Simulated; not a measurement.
Al:
```
Al
1.0
    0.00000     3.71484     3.71484
    3.71484     0.00000     3.71484
    3.71484     3.71484     0.00000
Al
6
Direct
  0.75000   0.75000   0.75000
  0.50000   0.50000   0.50000
  0.12500   0.62500   0.12500
  0.12500   0.12500   0.12500
  0.62500   0.12500   0.12500
  0.12500   0.12500   0.62500
```

Relaxed with PBEsol. Special points in fractions of this cell's reciprocal vectors: Γ (0.000, 0.000, 0.000); X (0.500, 0.000, 0.500); U (0.625, 0.250, 0.625); K (0.375, 0.375, 0.750); L (0.500, 0.500, 0.500); W (0.500, 0.250, 0.750).

**Question.** List the band energies nearest the Fermi level at these points for PBEsol (plane waves, PAW).

**Answer.** In eV from the Fermi level; about four levels below and three above (degenerate sets whole), none deeper than 8.9 eV; points with the same levels are listed once.

```json
[
 {"k": "Γ", "below": "-0.32 -0.23 -0.23 -0.23", "above": "8.12 8.12 8.12"},
 {"k": "X", "below": "-5.72 -5.72 -5.44 -5.44", "above": "1.28 1.28 1.43 1.43"},
 {"k": "U", "below": "-2.82 -0.76 -0.44 0.00", "above": "0.32 2.20 2.62"},
 {"k": "L", "below": "-3.67 -3.67 -3.40 -3.40 -3.15", "above": "0.56 1.18 1.18"},
 {"k": "W", "below": "-2.77 -2.77 -2.13 -2.13", "above": "1.95 1.95 2.52 2.52"}
]
```

Space group Fd-3m. The start of the workflow was typed in or built on a structure type; neither database checked (COD, Materials Project) lists it. It is not the phase usual at ambient conditions (space group No. 225). The cell was relaxed with PBEsol under the symmetry of its start. At this level the phase is dynamically unstable (imaginary phonons).

Potentials: the earlier of the program's two PAW sets. The files were generated under PBE; for other functionals the program regenerates the frozen cores, and for LDA and PBEsol the local potential too.
